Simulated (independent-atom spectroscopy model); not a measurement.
## Electron backscattering and penetration of CsVNiF₆

Material: CsVNiF₆, density 4.06 g/cm³ (from a DFT-relaxed cell). Monte Carlo simulation with 6000 electron tracks, free-atom Dirac elastic cross sections and the Joy-Luo stopping power; no straggling, secondaries or channelling.

Beam tilt 45° from the normal.

```tsv
beam (keV)	backscatter coefficient	mean exit energy / beam energy	depth holding 99 % of tracks (nm)	median deposition depth (nm)	radius holding 90 % of exits (nm)
2	0.36	0.69	55	15	33
25	0.39	0.73	3100	900	1900
30	0.39	0.74	4200	1200	2600
```

Run: 1.6 s of CPU time on 1 thread of Intel(R) Xeon(R) Processor @ 2.60GHz (shared host), peak memory 0.87 GiB.
